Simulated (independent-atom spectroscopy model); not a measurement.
Model calculation of the refractive index n = 1 − δ + i β from Henke atomic scattering factors, independent atoms; the tables cover 30 eV to 30 keV.

The intended calculation: Bi₂BO₅, density 7.952 g/cm³, photon energy 17479.3 eV.

Question: This was typed. What does the program do?

```yaml
formula: Bi2BO5
density: 7.952   # g/cm3
photon_energy: 17.4793   # eV
```

Answer: It refuses the input: photon energy outside the tables. The energy was typed in keV where eV is read. The sound input gives δ = 4.315e-06 and β = 4.491e-07.
